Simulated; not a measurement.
Input:

HfBrN:
Space group Pmmn, origin choice 1 (No. 59); a = 3.5621 Å, b = 4.1016 Å, c = 8.7809 Å, α = 90.00°, β = 90.00°, γ = 90.00°

| atom | site | symmetry | x | y | z |
|---|---|---|---|---|---|
| Hf | 2b | mm2 | 0.5000 | 0.0000 | 0.0982 |
| Br | 2a | mm2 | 0.0000 | 0.0000 | 0.3343 |
| N | 2a | mm2 | 0.0000 | 0.0000 | 0.9655 |

This is the r²SCAN+D4-relaxed structure.

### Question
All from the unnamed program at the r²SCAN+D4 level (PAW), unless another level is named. Give the formation energy from the elements (no fitted shifts).

### Answer
-1.92 eV/atom.

### Question
Predict the hole effective mass with spin–orbit coupling.

### Answer
0.34, 0.52, 13 mₑ (principal values).

### Question
What about the band gap?

### Answer
2.52 eV (smallest direct gap 2.52 eV).

### Question
What about the gap with spin–orbit coupling?

### Answer
2.54 eV.

The workflow started from a Materials Project entry (that database holds measured and hypothetical structures alike); the Crystallography Open Database files this formula in space group No. 59, but the cells were not matched. Whether it is the stable phase at ambient conditions was not checked. Symmetry was held in the r²SCAN+D4 relaxation; whether a distortion lowers the energy is not shown. The run is not spin-polarised. The references are the lowest solids computed at this level, not always the standard phases (solids in place of the gases). Spin–orbit coupling is left out wherever it is not named.

Potentials: the later of the program's two PAW sets.
